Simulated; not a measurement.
Mg$_{2}$Ge (anti-fluorite)

```
CELL_PARAMETERS angstrom
      0.00000     3.21062     3.21062
      3.21062     0.00000     3.21062
      3.21062     3.21062     0.00000
ATOMIC_POSITIONS crystal
  Ge 0.00000 0.00000 0.00000
  Mg 0.25000 0.25000 0.25000
  Mg 0.75000 0.75000 0.75000
```

The atoms are displaced by Q × the pattern below (from a DFPT mode at Γ, largest move 1; Q in Å), at fixed cell. It is one choice among 3 degenerate patterns.

```
atom      x      y       z
----  -----  -----  ------
Mg2   0.000  0.000   1.000
Mg3   0.000  0.000  -1.000
```

Atoms not listed stay in place.

All values below come from PBE (plane waves to 420 eV, PAW, scalar-relativistic). k mesh 9×9×9 (Γ-centred), Fermi-Dirac smearing 0.05 eV. As the smearing reaches across the gap at some points, energies and forces of such displacements shift with the k mesh and the smearing. Mg2Ge was relaxed with its symmetry unable to fall.

```csv
Q (Å),−dE/dQ from forces (eV/Å)
-0.280,3.828
-0.233,2.982
-0.187,2.252
-0.140,1.614
-0.093,1.045
-0.047,0.514
0.000,0.000
0.047,-0.514
0.093,-1.045
0.140,-1.614
0.187,-2.252
0.233,-2.982
0.280,-3.828
```

**Question.** What harmonic wavenumber does the curvature at Q = 0 give?

**Answer.** 248 cm⁻¹. E″ = 10.97 eV/Å², M = Σ mᵢ|uᵢ|² = 48.6 u, ν̃ = 521.5·√(|E″|/M).

(A displaced cell: forces are minus the slopes of the energy, force constants its curvatures, and phonons follow from these.)
